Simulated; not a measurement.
B$_{6}$As:
```xyz
14
Lattice="3.0661 1.7702 3.9652 -3.0661 1.7702 3.9652 0.0000 -3.5405 3.9652" Properties=species:S:1:pos:R:3 pbc="T T T"
B      0.0000    -1.0970     1.4082
B      0.0000     1.0970    10.4873
B      0.9500     0.5485     1.4082
B     -0.9500    -0.5485    10.4873
B     -0.9500     0.5485     1.4082
B      0.9500    -0.5485    10.4873
B      1.6833    -0.9718     7.5981
B     -1.6833     0.9718     4.2974
B      0.0000     1.9437     7.5981
B      0.0000    -1.9437     4.2974
B     -1.6833    -0.9718     7.5981
B      1.6833     0.9718     4.2974
As     0.0000     0.0000     7.1416
As     0.0000     0.0000     4.7540
```

Relaxed with r²SCAN. Special points in fractions of this cell's reciprocal vectors: Γ (0.000, 0.000, 0.000); T (0.500, 0.500, 0.500); H2 (0.700, 0.300, 0.500); H0 (0.500, -0.300, 0.300); L (0.500, 0.000, 0.000); S0 (0.400, -0.400, 0.000); S2 (0.600, 0.000, 0.400); F (0.500, 0.000, 0.500).

Question: List the band energies nearest the valence-band maximum at these points for DFT-r²SCAN with PAW potentials.

Answer: In eV from the valence-band maximum; about four levels below and three above (degenerate sets whole), none deeper than 8.9 eV; points with the same levels are listed once.

```json
[
 {"k": "Γ", "below": "-0.22 -0.22 -0.08 -0.08", "above": "4.79 5.09 5.09"},
 {"k": "T", "below": "-0.86 -0.86 -0.83 -0.83 0.00", "above": "2.97 3.96 4.04"},
 {"k": "H2", "below": "-1.37 -1.29 -1.26 -0.75", "above": "4.06 4.26 4.82"},
 {"k": "L", "below": "-1.42 -1.41 -1.17 -0.11", "above": "2.88 4.49 4.96"},
 {"k": "S0", "below": "-1.46 -1.35 -0.91 -0.27", "above": "3.75 4.22 5.11"},
 {"k": "F", "below": "-1.65 -1.03 -0.73 -0.29", "above": "3.69 4.76 5.08"}
]
```

Space group R-3m. The workflow started from a Materials Project entry (that database holds measured and hypothetical structures alike); the Crystallography Open Database copy checked does not list it. Whether it is the stable phase at ambient conditions was not checked. The r²SCAN relaxation kept the symmetry of its start; its stability against distortions is not shown here. Scalar-relativistic: spin–orbit coupling is off unless named, which matters more the heavier the elements.

Potentials: the later of the program's two PAW sets.
